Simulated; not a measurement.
Mg₃SnO (anti-perovskite), relaxed and computed with several functionals (plane waves, PAW).

```json
[
 {"functional": "PBEsol", "a (Å)": "4.348", "ΔH_f (eV/atom)": "-1.07", "B₀ by P(V) fit (GPa)": "73.6"},
 {"functional": "PBE", "a (Å)": "?", "ΔH_f (eV/atom)": "?", "B₀ by P(V) fit (GPa)": "?"},
 {"functional": "r²SCAN", "a (Å)": "4.348", "ΔH_f (eV/atom)": "-1.13", "B₀ by P(V) fit (GPa)": "78.4"}
]
```

### Question
Some entries are withheld; supply them.

### Answer

- PBE, a (Å): 4.392
- PBE, ΔH_f (eV/atom): -1.02
- PBE, B₀ by P(V) fit (GPa): 70.4

Typed or built starts, not in the databases checked: Mg3SnO, anti-perovskite. All cells were relaxed under the symmetry of their starts (and spin orders); stability against distortions was not tested throughout. Spin–orbit coupling is left out wherever it is not named.

Potentials: the earlier of the program's two PAW sets. The files were generated under PBE; for other functionals the program regenerates the frozen cores, and for LDA and PBEsol the local potential too.

The program is a plane-wave DFT code.

Formation energies count from the lowest solids of the elements computed at the same level, not from gases.
